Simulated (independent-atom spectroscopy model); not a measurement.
X-ray fluorescence of Rb₃BiF₆

Material: Rb₃BiF₆, density 4.197 g/cm³ (from a DFT-relaxed cell). Calculated with the Sherman equation for a thick sample under monochromatic light: primary fluorescence only, ideal detector. Only a fixed set of main lines is modelled (Kα, Kβ; from Sc Lℓ, Lη, Lα, Lβ1-4,6,15, Lγ1-3; from Gd Mα and Mβ, which are rough), and Siegbahn partners within 80 eV are merged at their weighted mean. Lines under 1 keV or 0.3 % are left out.

Input settings:

```yaml
task: "xrf"
elements: ["Rb", "Bi", "F"]
counts: [3, 1, 6]
density: 4.197   # g/cm^3
photon_energy: 12.0   # keV
incidence_angle: 90   # deg
take_off_angle: 30   # deg
```

Conditions: 12 keV photons, incidence 90°, take-off 30° from the surface.

```
energy (keV)  assignment  relative intensity  depth (μm)
       1.482       Rb Lℓ                 1.5        0.63
       1.542       Rb Lη                0.67        0.69
       1.694    Rb Lα1,2                48.7        0.85
       1.752      Rb Lβ1                25.2        0.92
       1.775      Rb Lβ6                0.30        0.95
       1.823    Rb Lβ3,4                 4.5        0.55
       2.051    Rb Lγ2,3                0.53        0.58
       2.422    Bi Mα1,2               100.0        0.78
       2.525       Bi Mβ                62.1        0.87
```

The depth is the 1/e sampling depth of each line in this geometry.

No peak is listed for F: its lines are not excited, lie outside the range or fall under the cut.
